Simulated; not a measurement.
The relaxed structure here is a generated cell of Nb: the first start was made by placing the elements on the sites of a structure type, and the end was not matched to a known phase here, so it may be hypothetical. Known forms of Nb include space group No. 229.

A relaxed structure of Nb. Computed with r2SCAN (plane waves to 500 eV, PAW, scalar-relativistic).

```
CELL_PARAMETERS angstrom
      1.32039    -2.80078     0.00000
      1.32039     2.80078     0.00000
      0.00000     0.00000     4.99734
ATOMIC_POSITIONS crystal
  Nb 0.13384 0.86616 0.75000
  Nb 0.86616 0.13384 0.25000
```

Find the space group and the Wyckoff positions (tolerance 0.01 Å).

Space group Cmcm (No. 63); a = 2.6408 Å, b = 5.6016 Å, c = 4.9973 Å, α = 90.00°, β = 90.00°, γ = 90.00°

| atom | site | symmetry | x | y | z |
|---|---|---|---|---|---|
| Nb | 4c | m2m | 0.0000 | 0.1338 | 0.7500 |

This is the AFLOW prototype A_oC4_63_c (A20).

Give the shortest distances between elements (the closest pairs, up to four, under 3.6 Å).

Nb–Nb 2.64 Å.

```yaml
volume_per_atom: 18.48 Å³
band_gap: no gap (metallic)
Density of states at the Fermi level: about 1.1 states/eV/atom (0.05 eV Fermi–Dirac broadening, 19×19×9 k-mesh)
```

No spin polarisation in the result.

The run could not lose the symmetry of its start, so the end can be a saddle point.

It was reached from a disturbed copy of a P6/mmm (No. 191) cell (AFLOW prototype A_hP1_191_a (A_f, as in Sn)), against which it lies -0.42 eV/atom.
